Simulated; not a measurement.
**Ga4ICl3 and its competing phases**

Computed with DFT PBE, scalar-relativistic, plane waves, PAW. All cells share a 420 eV cutoff and Γ-centred k meshes spaced at most about 0.3 Å⁻¹ (2π included). No spin polarisation.

Energies over the elements count from the elements' standard structures at the same level (Cl₂ as a molecule), with no fitted energy shifts.

Temperature and zero-point effects are left out. No dispersion correction is applied, so the spacing and binding between layers, chains or molecules are poorly described (GaCl2 Pnna). These runs have no spin–orbit coupling, which can matter for I. The reference form of I is held partly by dispersion forces, which this level lacks.

The competitors are the elements and 9 reference phases of this chemical system (from databases or known types, among them Ga2I3, Ga3Cl7, GaCl2, GaCl3, GaI2, GaI3), relaxed at the same level; some compounds that the Crystallography Open Database lists aren't among them, so the margin is a lower bound.

The candidate was reached from: ordered mixture on the anion sites of caesium chloride.

```cif
data_structure
_symmetry_space_group_name_H-M 'P 1'
_symmetry_Int_Tables_number 1
_cell_length_a 6.5541
_cell_length_b 6.5541
_cell_length_c 6.5541
_cell_angle_alpha 109.471
_cell_angle_beta 109.471
_cell_angle_gamma 109.471
_cell_volume 216.73
loop_
_atom_site_label
_atom_site_type_symbol
_atom_site_fract_x
_atom_site_fract_y
_atom_site_fract_z
_atom_site_occupancy
Ga1 Ga 0.50000 0.50000 0.50000 1
Ga2 Ga 0.00000 0.00000 0.50000 1
Ga3 Ga 0.00000 0.50000 0.00000 1
Ga4 Ga 0.50000 0.00000 0.00000 1
I1 I 0.00000 0.00000 0.00000 1
Cl1 Cl 0.50000 0.50000 0.00000 1
Cl2 Cl 0.50000 0.00000 0.50000 1
Cl3 Cl 0.00000 0.50000 0.50000 1
```

**Question.** Where does it stand against these competitors?

**Answer.** Not stable. Its formation energy is -0.525 eV/atom. The lowest competing mixture at this composition is this:

```csv
phase,space group,source,share of atoms,ΔE_f (eV/atom)
Ga,-,element,0.2292,-0.0013
GaCl2,Pnna (No. 52),Materials Project,0.5625,-1.069
Ga2I3,P2_1/c (No. 14),Materials Project,0.2083,-0.450
```

The lowest database cell of Ga (-0.0013) lies slightly below the reference, hence the non-zero entry.

The mixture lies at -0.695 eV/atom, and the candidate lies at least 170 meV/atom above it (171 meV/atom from unrounded values). The candidate matches no cell in the subsets of the Crystallography Open Database and the Materials Project at hand. Whether it is a true minimum wasn't tested by phonons.
